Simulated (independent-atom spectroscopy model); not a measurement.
Calculated: refractive index n = 1 − δ + i β from Henke atomic scattering factors, independent atoms; the tables cover 30 eV to 30 keV.

The intended calculation: RbHg₃, density 8.646 g/cm³, photon energy 1740 eV.

Q: This was typed. What does the program do?

```yaml
formula: Rb3Hg
density: 8.646   # g/cm3
photon_energy: 1740   # eV
```

A: It runs and returns δ = 3.177e-04, β = 5.933e-05. The atom counts were typed in reverse order, Rb₃Hg for RbHg₃. The sound input gives δ = 3.171e-04 and β = 7.798e-05.
